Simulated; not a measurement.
ZrBr: single run

Run with:

```bash
dft run input.yaml --threads 1 --pin off --max-ram 2560MiB --backend cpu --events-out ev --progress --plain --runs-dir out
```

Input:

```yaml
crystal:
  lattice:
    - [0.0, 2.892874, 2.892874]
    - [2.892874, 0.0, 2.892874]
    - [2.892874, 2.892874, 0.0]
  atoms:
    - { symbol: Zr, position: [0.0, 0.0, 0.0] }
    - { symbol: Br, position: [0.5, 0.5, 0.5] }
  symmetry: { tolerance: 0.0003 }
kpoints:
  mp_grid: { grid: [5, 5, 5], shift: [0, 0, 0] }
magnetization:
  spin_polarized: false
scf:
  occupations: { method: methfessel_paxton, width: 0.0372 }
hamiltonian:
  pseudopotentials: { kind: paw }
  xc: r2scan
basis:
  ecutwfc: "500 eV"
  ecutrho_ratio: 8
output:
  forces: true
  stress: true
  eigenvalues: true
  write_density: true
  write_potential: true
  elf: true
  volumetric_format: npy
```

Origin of the cell: a known structure type with other elements, at an estimated volume, so it need not be a known compound.

Output (shortened):

```
SCF iter   1: F=—  HF=-6987.571329 eV  Δρ=7.21e-3  dr2=3.50e-2  dr2_τ=7.53e-3
SCF iter   2: F=—  HF=-6987.623460 eV  S|Δr|=    0.00e0  Δρ=4.52e-3  dr2=8.23e-3  dr2_τ=1.93e-3  defer=21
SCF iter   3: F=—  HF=-6987.624619 eV  S|Δr|=    0.00e0  Δρ=2.73e-3  dr2=1.58e-3  dr2_τ=7.06e-5  defer=21
SCF iter   4: F=—  HF=-6987.627740 eV  S|Δr|=    0.00e0  Δρ=1.09e-3  dr2=2.96e-4  dr2_τ=1.35e-5  defer=21
SCF iter   5: F=—  HF=-6987.627968 eV  S|Δr|=    0.00e0  Δρ=7.08e-4  dr2=9.43e-5  dr2_τ=8.60e-6  defer=21
SCF iter   6: F=—  HF=-6987.628158 eV  S|Δr|=    0.00e0  Δρ=2.45e-4  dr2=3.86e-5  dr2_τ=1.89e-6  defer=21
SCF iter   7: F=—  HF=-6987.628156 eV  S|Δr|=    0.00e0  Δρ=4.31e-5  dr2=4.10e-7  dr2_τ=3.46e-8  defer=21
SCF iter   8: F=—  HF=-6987.628156 eV  S|Δr|=    0.00e0  Δρ=2.60e-5  dr2=1.36e-7  dr2_τ=1.18e-8
SCF iter   9: F=-6987.628156 eV  HF=-6987.628156 eV  S|Δr|=    0.00e0  Δρ=3.28e-6  dr2=2.63e-9  dr2_τ=6.62e-11
SCF 1 converged in 9 iterations: F = -6987.628156 eV  dr2 = 2.63e-9
SCF converged after 9 iterations
Stability not checked: this state was not tested for a lower state beside it, because cold or Methfessel-Paxton smearing, or corrected tetrahedra, fill the levels in a way that the test cannot read (fill_not_monotonic; […]
Free energy (F): -6987.628156 eV
Harris-Foulkes:  -6987.628156 eV  (|F-HF|=1.20e-9)
Internal energy: -6987.627421 eV  (E = F + TS)
E sigma→0 (E₀):  -6987.627973 eV
Entropy (-TS):   -0.000735 eV (-0.367 meV/atom)
Fermi energy:    12.110095 eV
--- Per-component energies (eV) ---
  E_band       = -136.323709
  E_kinetic    = 465.394193
  E_local      = -901.561068  (includes V_loc(G=0)·N_el)
  E_nonlocal   = 151.708835
  E_hartree    = 272.784948
  E_xc         = -404.531118
  E_vxc        = -322.509849  (∫ρ·V_xc dr)
  E_paw        = -5242.131932  (= ΣΔE_a)
  E_vpaw       = -92.649937  (= ΣTr[D̂ρ^β])
  E_aug_tail   = -0.000001  (compensation charges beyond the density's cutoff)
  E_vtau       = 17.724651  (kinetic-family band-sum trace: ∫τ·v_τ [+ j·A + Jᵃ·Aᵃ] dr)
  E_ewald      = -1328.968342
  E_core_change = -0.322935  (= ΣΔE_core)
  E_smearing   = -0.000735  (= −TS)
  Σ components = -6987.628156   (vs F -6987.628156, Δ=0.00e0)
--- Forces (eV/Å), atoms counted from 1 ---
  atom   1  Zr    -0.000000    -0.000000     0.000000
  atom   2  Br     0.000000    -0.000000     0.000000
  max |Σ_I F_I| component: 0.0 eV/Å
--- Stress (GPa, compression-positive) ---
       -7.313023       0.000000       0.000000
        0.000000      -7.313023       0.000000
        0.000000      -0.000000      -7.313023
  P = ⅓ Tr σ = -7.3130 GPa (-73.130 kbar)
```

Caveats: no moments, though an odd count or open d shells may carry them; the k mesh is coarse if the cell is a metal.

Time: 5.3 s on 1 thread of Arm Neoverse V1 (shared host), peak memory 0.68 GiB, from the program's own first density.
